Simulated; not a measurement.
Polymorphs of TaN, each relaxed with r²SCAN in a plane-wave PAW code:

A: rock salt (Fm-3m), a = b = c = 4.396 Å, α = β = γ = 90.00°

B: P6/mmm, a = 5.2335 Å, b = 5.2335 Å, c = 2.9092 Å, α = 90.00°, β = 90.00°, γ = 120.00°

C: Pm-3m, a = 4.2297 Å, b = 4.2297 Å, c = 4.2297 Å, α = 90.00°, β = 90.00°, γ = 90.00°

D: P-6m2, a = b = 2.936 Å, c = 2.884 Å, α = β = 90.00°, γ = 120.00°

E: CsCl type (Pm-3m), a = 2.7341 Å, b = 2.7341 Å, c = 2.7341 Å, α = 90.00°, β = 90.00°, γ = 90.00°

Problem. Rank these by energy per atom at 0 K (lowest first), as r²SCAN gives it.

Solution. D (+0 meV/atom), A (+376 meV/atom), B (+456 meV/atom), C (+502 meV/atom), E (+832 meV/atom)

Constructed cells (a structure type filled with these elements, in neither database checked): E. Typed or built starts, not in the databases checked: C. None is the true ambient phase, hexagonal ε-TaN (P-62m): B is its idealised form, with nitrogen held by symmetry on higher-symmetry sites, so B's energy doesn't stand for that phase. All cells were relaxed under the symmetry of their starts (and spin orders); stability against distortions was not tested throughout. Rows with no word on spin ran without spin polarisation. Spin–orbit coupling is left out wherever it is not named.

Energies hold the estimated change up to a 700 eV cutoff; steps of a few meV lie near the error of the meshes.

Potentials: the later of the program's two PAW sets.
